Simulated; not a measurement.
Values for one crystal, relaxed and computed with DFT-PBEsol with PAW potentials; other levels are named.

```yaml
volume_per_atom: 26.18 Å³
band_gap: 1.22 eV (direct)
valence_band_maximum: at Γ
Hole effective mass, band 1 of 2 at the edge: 1.5 along x, 1.3 along z (mₑ)
Hole effective mass, band 2 of 2 at the edge: 0.18 along x, 1.3 along z (mₑ)
Electron effective mass with spin–orbit coupling: 0.13, 0.14, 0.14 mₑ (principal values)
Formation energy from the elements (no fitted shifts): -0.11 eV/atom
```

Question: Which of these materials gives this?
A) CuI, wurtzite
B) ScF3, ReO3 type
C) InF3, R-3c (In on 6b, F on 18e)
D) Li2O, anti-fluorite

Answer: A, CuI, wurtzite

Space group P6_3mc (wurtzite). The workflow started from a Materials Project entry (that database holds measured and hypothetical structures alike); the Crystallography Open Database files this formula in space group No. 186, but the cells were not matched. It is not the phase usual at ambient conditions (space group No. 216). The cell was relaxed with PBEsol under the symmetry of its start; its stability against distortions is not shown here. No spin polarisation was allowed. The references are the lowest solids computed at this level, not always the standard phases. Scalar-relativistic: spin–orbit coupling is off unless named, which matters more the heavier the elements.

Potentials: the later of the program's two PAW sets.
